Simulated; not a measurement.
# AcAs (antiNiAs structure)

Level of theory: DFT, PBEsol, scalar-relativistic, no spin polarisation; plane waves to 600 eV with PAW datasets, Γ-centred 8×8×4 mesh, 0.05 eV Gaussian smearing. The datasets are the program's generated set soft_2.

```
CELL_PARAMETERS angstrom
4.37114 0.00000 0.00000
-2.18557 3.78552 0.00000
0.00000 0.00000 7.64539
ATOMIC_POSITIONS crystal
Ac 0.33333 0.66667 0.25000
Ac 0.66667 0.33333 0.75000
As 0.00000 0.00000 0.00000
As 0.00000 0.00000 0.50000
```

The cell came from substitution into a structure type; whether the compound takes it is for experiment to say.

Cell and atoms are those of this level's equilibrium.

The cell has space group P6_3/mmc (read at 0.01 Å). In it the stress is 0.00, 0.00, 0.00, 0.00, 0.00, 0.00 GPa and the largest force component 0.000 eV/Å. Each change below starts from this cell, without further relaxation. Stress is in GPa, positive in compression, in the order xx, yy, zz, yz, xz, xy; energies are counted from the cell above and are free energies with the smearing's entropy, which match forces and stress in a metal.

Problem. What happens when atom 1 (Ac) is moved by 0.08 Å along y?

Solution. The energy changes by 14.2 meV per cell, and the force on it along the shift is -0.346 eV/Å (−F/u = 4.32 eV/Å²). Stress: 0.38, -0.30, 0.09, 0.00, 0.00, 0.00.
| atom | Fx (eV/Å) | Fy | Fz |
| --- | --- | --- | --- |
| Ac1 | 0.000 | -0.346 | 0.000 |
| Ac2 | 0.000 | 0.019 | 0.000 |
| As3 | 0.000 | 0.163 | -0.015 |
| As4 | 0.000 | 0.163 | 0.015 |
In a harmonic crystal the energy would rise by −½F·u = ½ × 4.32 × 0.08² eV = 13.8 meV, which matches.

Problem. What stress follows from an engineering strain of -2 % in zz, atoms carried along?

Solution. 0.90, 0.90, 2.46, 0.00, 0.00, 0.00 GPa; the energy changes by 20.6 meV per cell.
The change of the stress over the strain gives a clamped-atom stiffness of about 123 GPa for this component, a secant value that lies under the elastic constant in tension and over it in compression, by several per cent for each per cent of strain.
In a harmonic crystal the energy would rise by V(½Cε² − σ₀ε), with σ₀ the stress of the unstrained cell, = 19.4 meV, close to the run's value; the rest is anharmonic or numerical.

Scalar-relativistic only: spin–orbit splittings of the heavy atoms' levels are missing.

Cost: 3 timed runs behind this (PBEsol single point; inputs of 4 atoms) took 9.3 to 28 s of wall time each, on 4 threads (processor not recorded). The program was a development build.
